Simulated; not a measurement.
Task: PbI₂ in space group P3m1 (No. 156; Pearson symbol hP15) is relaxed with LDA (plane waves, PAW). What lattice parameters of the conventional cell result?

Result: a = 4.467 Å, c = 34.001 Å.

Task: Give the free coordinates with the occupied sites.

Result: In one choice of origin and axes:

| atom | site | symmetry | x | y | z |
|---|---|---|---|---|---|
| Pb | 1a | 3m. | 0.0000 | 0.0000 | 0.8530 |
| Pb | 1b | 3m. | 0.3333 | 0.6667 | 0.4528 |
| Pb | 1b | 3m. | 0.3333 | 0.6667 | 0.6525 |
| Pb | 1b | 3m. | 0.3333 | 0.6667 | 0.2532 |
| Pb | 1b | 3m. | 0.3333 | 0.6667 | 0.0535 |
| I | 1c | 3m. | 0.6667 | 0.3333 | 0.1084 |
| I | 1c | 3m. | 0.6667 | 0.3333 | 0.7073 |
| I | 1a | 3m. | 0.0000 | 0.0000 | 0.1984 |
| I | 1b | 3m. | 0.3333 | 0.6667 | 0.7982 |
| I | 1c | 3m. | 0.6667 | 0.3333 | 0.5076 |
| I | 1a | 3m. | 0.0000 | 0.0000 | 0.9987 |
| I | 1c | 3m. | 0.6667 | 0.3333 | 0.3080 |
| I | 1c | 3m. | 0.6667 | 0.3333 | 0.9078 |
| I | 1a | 3m. | 0.0000 | 0.0000 | 0.3980 |
| I | 1a | 3m. | 0.0000 | 0.0000 | 0.5977 |

Task: Is it a metal or does it have a gap at this level?

Result: A gap of 1.91 eV, direct.

The first step of the workflow began from a Materials Project structure, measured or hypothetical; the Crystallography Open Database files this formula in space group No. 156, but the cells were not matched. It is not the phase usual at ambient conditions (space group No. 164). The LDA relaxation kept the symmetry of its start; its stability against distortions is not shown here. A crystal of weakly bound layers computed without a dispersion correction: the cell and the soft elastic constants depend strongly on that. Spin–orbit coupling is left out wherever it is not named.

Potentials: the later of the program's two PAW sets.
